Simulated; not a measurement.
**From formation energies to a reaction energy: GaB3Sb4**

Theory: DFT PBE, scalar-relativistic, plane waves, PAW. All cells share a 420 eV cutoff and Γ-centred k meshes spaced at most about 0.3 Å⁻¹ (about 0.25 or finer for metals, 2π included). No spin polarisation.

The zero of energy is the elements' standard structures at the same level; no fitted shifts are applied.

Temperature and zero-point effects are left out. Spin–orbit coupling, which can matter for Sb, is left out.

A trial structure of GaB3Sb4 (reached from: Ga and B ordered on zinc blende sites; relaxed: space group I-42m (No. 121), a = 5.515 Å, c = 10.958 Å) has a formation energy of 0.334 eV/atom. At its composition the lowest mixture among the elements and 3 reference phases computed alike (others may be missing) consists of these:

```csv
phase,source,ΔE_f (eV/atom)
B (solid),element,0.000
Sb (solid),element,-0.002
GaSb (F-43m),COD,-0.166
```

The lowest database cell of Sb (-0.002) lies slightly below the reference, hence the non-zero entry.

Question: Write the balanced decomposition and find its energy per atom, per formula unit and per mole of formula units.

Answer: Balancing Ga, B and Sb gives GaB3Sb4 → 3 B + 3 Sb + GaSb. The left side holds 8 atoms, and the products take 3/8 (B), 3/8 (Sb) and 2/8 (GaSb) of them. The mixture therefore lies at 3/8 × (0.000) + 3/8 × (-0.002) + 2/8 × (-0.166) = -0.042 eV/atom. The reaction energy is -0.042 − (0.334) = -0.376 eV/atom. Times 8 atoms that is -3.008 eV per GaB3Sb4, and times 96.485 it is -290 kJ per mole of GaB3Sb4. Decomposition is downhill, so the trial structure is unstable against this mixture.
